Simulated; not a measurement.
Input:

SiRu:
```cif
data_Ru4Si4
_chemical_formula_sum 'Si4 Ru4'
_space_group_name_H-M_alt 'P 1'
_space_group_IT_number 1
_cell_length_a 4.68368
_cell_length_b 4.68368
_cell_length_c 4.68368
_cell_angle_alpha 90.000
_cell_angle_beta 90.000
_cell_angle_gamma 90.000
loop_
_space_group_symop_operation_xyz
  'x, y, z'
loop_
_atom_site_label
_atom_site_type_symbol
_atom_site_fract_x
_atom_site_fract_y
_atom_site_fract_z
_atom_site_occupancy
Si1 Si 0.16249 0.33751 0.66249 1
Si2 Si 0.33751 0.66249 0.16249 1
Si3 Si 0.66249 0.16249 0.33751 1
Si4 Si 0.83751 0.83751 0.83751 1
Ru1 Ru 0.87134 0.62866 0.37134 1
Ru2 Ru 0.62866 0.37134 0.87134 1
Ru3 Ru 0.37134 0.87134 0.62866 1
Ru4 Ru 0.12866 0.12866 0.12866 1
```

This is the HSE06-relaxed structure.

All from HSE06 (plane waves, PAW), unless another level is named. Predict the smallest direct gap on the standard path.

0.85 eV.

What about the band gap?

0.75 eV (indirect).

Give the conduction-band minimum.

on the Γ–X line, 80 % of the way from Γ (6 equivalent valleys).

What about the valence-band maximum?

on the Γ–X line, 50 % of the way from Γ.

Space group P2_13. Symmetry was held in the HSE06 relaxation. No spin polarisation was allowed. The hybrid was solved on a coarse mesh, the path and, where they were found, the r²SCAN edge points; its band edges are the extreme levels among these. Scalar-relativistic: spin–orbit coupling is off unless named, which matters more the heavier the elements.

Potentials: the later of the program's two PAW sets.
